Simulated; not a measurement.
## In₃Bi: from a first guess to the relaxed D03 type

First guess:

```
CELL_PARAMETERS angstrom
0.00000 3.55266 3.55266
3.55266 0.00000 3.55266
3.55266 3.55266 0.00000
ATOMIC_POSITIONS crystal
Bi 0.00000 0.00000 0.00000
In 0.50000 0.50000 0.50000
In 0.25000 0.25000 0.25000
In 0.75000 0.75000 0.75000
```

These are results of DFT, PBE, PAW with the program's default frozen-core files, scalar-relativistic, not measurements.

Cell and atoms relax within the symmetry of the start on a 8×8×8 k mesh with 0.05 eV Fermi–Dirac smearing.

The start is built from a prototype, known or not as a phase of this compound; the cutoff is 420 eV.

Spin–orbit coupling is left out, though it moves levels of the heavy atoms by tenths of an eV or more.

(1) What is the pressure of the first guess?

(2) What does it relax to?

(3) How much energy does the relaxation release?

Results:

(1) 18.80 GPa.

(2) a = 7.756 Å, b = 7.756 Å, c = 7.756 Å, α = 90.00°, β = 90.00°, γ = 90.00° (conventional cell), 29.17 Å³ per atom:
Space group Fm-3m (No. 225). a = 7.756 Å, b = 7.756 Å, c = 7.756 Å, α = 90.00°, β = 90.00°, γ = 90.00°
```json
{"atom": "Bi", "site": "4a", "symmetry": "m-3m", "x": "0.0000", "y": "0.0000", "z": "0.0000"}
{"atom": "In", "site": "4b", "symmetry": "m-3m", "x": "0.5000", "y": "0.0000", "z": "0.0000"}
{"atom": "In", "site": "8c", "symmetry": "-43m", "x": "0.2500", "y": "0.7500", "z": "0.7500"}
```

(3) 302 meV/atom.

Cost: the run behind this (4 atoms in its input) took 77 s of wall time on one thread of Intel Xeon at 2.5 GHz (Skylake/Cascade Lake), with a peak memory of 0.47 GiB. Command: `dft run input.yaml --threads 1 --pin off --max-ram 4096MiB --backend cpu --events-out ev --progress --plain --runs-dir out`. The host was shared with other jobs. The program was a development build.
